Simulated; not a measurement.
In the unnamed program at the r²SCAN level (PAW), Mg3TiNO3 in the tetragonal phase (P4/mmm; Pearson symbol tP8) relaxes to a = 2.962 Å, c = 8.595 Å. Ti has 6 nearest neighbours from 2.09 Å (octahedral); N has 6 nearest neighbours from 2.09 Å (octahedral); Mg on 2h has 6 nearest neighbours from 2.09 Å (octahedral); O on 2g has 6 nearest neighbours from 2.09 Å (octahedral). Its formation energy from the elements is -2.58 eV/atom, with no fitted shifts.

Electronic character: metallic (no gap). The magnetic state found is non-magnetic (starting moments vanished).

The bulk modulus is 191 GPa. Bader charges are Ti +1.86, N -1.97, Mg +1.74, O -1.74 to -1.69 e.

The start of the workflow was typed in or built on a structure type; neither database checked (COD, Materials Project) lists it. Whether it is the stable phase at ambient conditions was not checked. The r²SCAN relaxation kept the symmetry of its start; whether a distortion lowers the energy is not shown. The workflow began spin-polarised and lost its moments. The cell computed holds one magnetic atom, so no antiferromagnetic order was within reach. The compound may be a true metal, but semilocal functionals without U, or a wrong spin order, can also close a gap. The references are the lowest solids computed at this level, not always the standard phases (solids in place of the gases).

Potentials: the earlier of the program's two PAW sets. The files were generated under PBE; for other functionals the program regenerates the frozen cores, and for LDA and PBEsol the local potential too.
